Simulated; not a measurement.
MoS2 with phosphorus replacing S: gradients before and after relaxing the atoms

Start: a supercell of MoS2 (space group P6_3/mmc) built from a structure deposited in the COD, with all atoms left at the host's positions.

```cif
data_Mo18PS35
_symmetry_space_group_name_H-M 'P3m1'
_symmetry_Int_Tables_number 156
_cell_length_a 9.5070
_cell_length_b 9.5070
_cell_length_c 12.3240
_cell_angle_alpha 90.000
_cell_angle_beta 90.000
_cell_angle_gamma 120.000
loop_
_atom_site_label
_atom_site_type_symbol
_atom_site_symmetry_multiplicity
_atom_site_Wyckoff_symbol
_atom_site_fract_x
_atom_site_fract_y
_atom_site_fract_z
Mo1 Mo 1 a 0.0000 0.0000 0.2500
Mo2 Mo 6 e 0.0000 0.3333 0.2500
Mo6 Mo 1 b 0.3333 0.6667 0.2500
Mo8 Mo 1 c 0.6667 0.3333 0.2500
Mo10 Mo 3 d 0.1111 0.8889 0.7500
Mo12 Mo 3 d 0.1111 0.5556 0.7500
Mo14 Mo 3 d 0.4444 0.2222 0.7500
P P 1 a 0.0000 0.0000 0.6230
S20 S 6 e 0.0000 0.3333 0.6230
S24 S 1 b 0.3333 0.6667 0.6230
S26 S 1 c 0.6667 0.3333 0.6230
S28 S 3 d 0.1111 0.8889 0.1230
S30 S 3 d 0.1111 0.5556 0.1230
S32 S 3 d 0.4444 0.2222 0.1230
S37 S 1 a 0.0000 0.0000 0.8770
S38 S 6 e 0.0000 0.3333 0.8770
S42 S 1 b 0.3333 0.6667 0.8770
S44 S 1 c 0.6667 0.3333 0.8770
S46 S 3 d 0.1111 0.8889 0.3770
S48 S 3 d 0.1111 0.5556 0.3770
S50 S 3 d 0.4444 0.2222 0.3770
```

One atom of each set is listed.

Method: Kohn–Sham DFT, PBE, plane waves and PAW, scalar-relativistic, 420 eV cutoff, Γ-centred 3×3×2 k-points, Fermi–Dirac smearing 0.01 eV, cell charge -1.

The largest force at the start is 0.88 eV/Å. Relaxing the ions at fixed cell moves them by 0.058 Å at most (atom 19, P) and 0.010 Å rms.

```tsv
site	moved (Å)	first shell before	first shell after	V_zz before (10²¹ V/m²)	η before
Mo10	0.008	5 S at 2.41 Å, 1 P at 2.41 Å	5 S at 2.40–2.41 Å, 1 P at 2.45 Å	-9.11	0.10
Mo12	0.005	6 S at 2.41 Å	6 S at 2.40–2.41 Å	-7.19	0.21
Mo14	0.006	6 S at 2.41 Å	6 S at 2.40–2.41 Å	-7.06	0.13
P	0.058	3 Mo at 2.41 Å	3 Mo at 2.45 Å	-6.31	0.00
S20	0.010	3 Mo at 2.41 Å	3 Mo at 2.40–2.41 Å	-5.24	0.12
S24	0.011	3 Mo at 2.41 Å	3 Mo at 2.40 Å	-4.97	0.00
S37	0.004	3 Mo at 2.41 Å	3 Mo at 2.40 Å	-5.09	0.00
S38	0.011	3 Mo at 2.41 Å	3 Mo at 2.40–2.41 Å	-4.88	0.22
S42	0.006	3 Mo at 2.41 Å	3 Mo at 2.40 Å	-5.07	0.00
S46	0.004	3 Mo at 2.41 Å	3 Mo at 2.41 Å	-5.17	0.01
```

Problem. How do the gradients change?

Solution. 

```tsv
site	V_zz after	η after	change of V_zz
Mo10	-8.63	0.07	+0.48
Mo12	-7.30	0.16	-0.11
Mo14	-7.16	0.13	-0.10
P	-6.15	0.00	+0.16
S20	-5.31	0.13	-0.07
S24	-5.08	0.00	-0.11
S37	-5.12	0.00	-0.03
S38	-4.98	0.22	-0.10
S42	-5.30	0.00	-0.23
S46	-5.11	0.01	+0.06
```

The largest change of V_zz is on Mo10, from -9.11 to -8.63. In per cent, |V_zz| changes by -5 to +2 on Mo, -3 on P, -1 to +5 on S (all sites that start above 0.5). The table leaves out 11 of the 21 sites, with |V_zz| up to 7.85; their tensors move by 0.10 at most along any direction. The statements above cover all sites.

The defect repeats with the cell of 54 atoms, so it feels its images: sites between two images don't show the values beside a lone defect, and zeros or small values of η there can come from the images' arrangement. Mo and S carry a gradient in the pure host already, so the values there aren't the defect's effect alone. A uniform background compensates the cell's charge. Without spin–orbit coupling (the program notes it for Mo) the gradients can shift by some per cent, and by up to a factor of two, as the program warns.
Before: The neighbours have not yet relaxed around the defect (largest force 0.88 eV/Å), so a real crystal will differ.
After: The relaxation keeps the site symmetry 3m of the start, so the impurity can move only along its axis; a start off the site could end lower.

Timing: of two timed runs behind this (inputs of 54 atoms), the shorter needed 46 s of wall time and the longer 1.9 min, on 4 threads of Intel Xeon 6975P-C (Granite Rapids). Launch command: `dft run input.yaml --threads 4 --pin off --max-ram 8192MiB --backend cpu --events-out ev --progress --plain --runs-dir out`. The machines were shared with other jobs. The program was a development build.
